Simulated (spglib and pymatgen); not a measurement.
# Ge4Ir in P3₁21

```cif
data_Ge12Ir3
_chemical_formula_sum 'Ge12 Ir3'
_space_group_name_H-M_alt 'P3121'
_space_group_IT_number 152
_space_group_name_Hall 'P 31 2"'
_cell_length_a 6.23473
_cell_length_b 6.23473
_cell_length_c 7.79996
_cell_angle_alpha 90.000
_cell_angle_beta 90.000
_cell_angle_gamma 120.000
loop_
_atom_site_label
_atom_site_type_symbol
_atom_site_symmetry_multiplicity
_atom_site_Wyckoff_symbol
_atom_site_fract_x
_atom_site_fract_y
_atom_site_fract_z
_atom_site_occupancy
Ge1 Ge 3 a 0.38402 0.38402 0.00000 1
Ge2 Ge 3 a 0.92548 0.92548 0.00000 1
Ge3 Ge 6 c 0.21957 0.48109 0.45055 1
Ir1 Ir 3 b 0.68300 0.68300 0.50000 1
```

Task: Describe the stacking of atomic layers parallel to (100) and the surface mesh of an ideal cut.

Result: Surface mesh 6.235 Å × 7.800 Å, angle 90.0°, area 48.63 Å². The stacking repeats (up to a lateral shift) every 5.399 Å. Layers (atoms within 0.1 Å grouped), per mesh:

```
layer  height (Å)   atoms  gap to next (Å)
-----  ----------  ------  ---------------
1            0.00      Ge             0.40
2            0.40  Ge2 Ir             0.40
3            0.80      Ge             0.78
4            1.59      Ge             0.23
5            1.81      Ge             0.30
6            2.11      Ir             0.36
7            2.48      Ge             0.52
8            3.00      Ge             0.20
9            3.20      Ge             0.52
10           3.73      Ge             0.36
11           4.09      Ir             0.30
12           4.39      Ge             0.23
13           4.62      Ge             0.78
```

Coordinates from mp-489 of the Materials Project (computed, not measured). (spglib and pymatgen; tolerance 0.01 Å.)
